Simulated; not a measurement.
HfGe:
```yaml
crystal:
  lattice:
    - [-1.73873, 1.73873, 6.76484]
    - [1.73873, -1.73873, 6.76484]
    - [1.73873, 1.73873, -6.76484]
  atoms:
    - { symbol: Hf, position: [0.00687, 0.00687, 0.00000] }
    - { symbol: Hf, position: [0.75687, 0.25687, 0.50000] }
    - { symbol: Ge, position: [0.40913, 0.40913, 0.00000] }
    - { symbol: Ge, position: [0.15913, 0.65913, 0.50000] }
```

Relaxed with r²SCAN. Special points in fractions of this cell's reciprocal vectors: Γ (0.000, 0.000, 0.000); X (0.000, 0.000, 0.500); P (0.250, 0.250, 0.250); N (0.000, 0.500, 0.000); M (0.500, 0.500, -0.500); S (0.267, 0.733, -0.267); S0 (-0.267, 0.267, 0.267); R (-0.033, 0.033, 0.500); G (0.500, 0.500, -0.033).

### Question
List the band energies nearest the Fermi level at these points for r²SCAN (plane waves, PAW).

### Answer
In eV from the Fermi level; about four levels below and three above (degenerate sets whole), none deeper than 8.9 eV; points with the same levels are listed once.

```tsv
k	below	above
Γ	-5.40 -1.64 -0.79 -0.46	0.01 0.01 0.66 0.66
X	-3.17 -3.17 -1.53 -1.53	0.37 0.37 4.11 4.11
P	-3.11 -3.11 -1.59 -1.59	0.41 0.41 3.99 3.99
N	-1.92 -1.21 -0.45 -0.29	0.52 1.21 2.21
M	-0.99 -0.99 -0.51 -0.51	1.89 1.89 3.59 3.59
S	-1.93 -1.01 -0.69 -0.27	0.53 1.35 2.05
R	-3.14 -3.14 -1.52 -1.52	0.39 0.39 4.02 4.02
```

Space group I4_1md. The cell is a constructed one: a structure type filled with these elements; neither database checked (COD, Materials Project) lists it. Its standing as an ambient phase is unchecked. The cell was relaxed with r²SCAN under the symmetry of its start; its stability against distortions is not shown here. The run is not spin-polarised. Scalar-relativistic: spin–orbit coupling is off unless named, which matters more the heavier the elements.

Potentials: the earlier of the program's two PAW sets. The files were generated under PBE; for other functionals the program regenerates the frozen cores, and for LDA and PBEsol the local potential too.
